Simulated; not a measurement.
**Y₃Cu and its competing phases**

These are results of DFT PBE, scalar-relativistic, plane waves, PAW, not measurements. All cells share a 420 eV cutoff and Γ-centred k meshes spaced at most about 0.3 Å⁻¹ (about 0.25 or finer for metals, 2π included). No spin polarisation.

Energies over the elements count from the elements' standard structures at the same level, with no fitted energy shifts.

These are static total energies at zero pressure.

The competitors are the elements and 4 reference phases of this chemical system (from databases or known types: YCu, YCu2, YCu3, YCu5), relaxed at the same level; other known phases may be missing.

The candidate was reached from: ordered superstructure of fcc.

```cif
data_structure
_symmetry_space_group_name_H-M 'P 1'
_symmetry_Int_Tables_number 1
_cell_length_a 4.7164
_cell_length_b 4.7164
_cell_length_c 4.7164
_cell_angle_alpha 90.000
_cell_angle_beta 90.000
_cell_angle_gamma 90.000
_cell_volume 104.91
loop_
_atom_site_label
_atom_site_type_symbol
_atom_site_fract_x
_atom_site_fract_y
_atom_site_fract_z
_atom_site_occupancy
Y1 Y 0.50000 0.00000 0.00000 1
Y2 Y 0.00000 0.50000 0.00000 1
Y3 Y 0.00000 0.00000 0.50000 1
Cu1 Cu 0.50000 0.50000 0.50000 1
```

The lowest competing mixture at this composition:

| phase | space group | source | share of atoms | ΔE_f (eV/atom) |
| --- | --- | --- | --- | --- |
| Y | - | element | 0.5000 | 0.000 |
| YCu | Pnma (No. 62) | Materials Project | 0.5000 | -0.273 |

Problem. What are the hull's energy here, the candidate's formation energy and its margin?

Solution. The hull lies at -0.137 eV/atom, the weighted sum of the last column. The candidate has 0.145 eV/atom, which is 0.28 eV/atom above it. The candidate matches no cell in the subsets of the Crystallography Open Database and the Materials Project at hand. A phase this far over the hull is unlikely to be made. It has the Cu3Au (L1_2) type.
